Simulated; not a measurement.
WS:
```yaml
crystal:
  lattice:
    - [3.07869, 0.00000, 0.00000]
    - [-1.53935, 2.66623, 0.00000]
    - [0.00000, 0.00000, 3.42474]
  atoms:
    - { symbol: W, position: [0.00000, 0.00000, 0.00000] }
    - { symbol: S, position: [0.33333, 0.66667, 0.50000] }
```

Relaxed with PBEsol. Special points in fractions of this cell's reciprocal vectors: Γ (0.000, 0.000, 0.000); M (0.500, 0.000, 0.000); K (0.333, 0.333, 0.000); A (0.000, 0.000, 0.500); L (0.500, 0.000, 0.500); H (0.333, 0.333, 0.500).

Question: List the band energies nearest the Fermi level at these points for PBEsol (plane waves, PAW).

Answer: In eV from the Fermi level; about four levels below and three above (degenerate sets whole), none deeper than 8.9 eV; points with the same levels are listed once.

```
k                          below                above
-  -----------------------------  -------------------
Γ        -5.55 -5.01 -4.39 -4.39  0.23 0.23 1.75 1.75
M        -6.96 -4.73 -3.68 -0.91       2.14 2.45 2.48
K        -6.80 -2.75 -0.89 -0.64       0.90 5.67 8.42
A  -3.75 -3.75 -2.08 -2.08 -0.90       1.26 1.26 5.71
L        -8.18 -8.18 -5.91 -2.77       0.63 1.78 2.32
H        -8.85 -7.61 -6.27 -2.31       0.71 2.22 2.28
```

Space group P-6m2. The start of the workflow was typed in or built on a structure type; neither database checked (COD, Materials Project) lists it. Its standing as an ambient phase is unchecked. The cell was relaxed with PBEsol under the symmetry of its start; of distortions, only those at the zone centre were tested. The workflow began spin-polarised and lost its moments. Spin–orbit coupling is left out wherever it is not named.

Potentials: the earlier of the program's two PAW sets. The files were generated under PBE; for other functionals the program regenerates the frozen cores, and for LDA and PBEsol the local potential too.
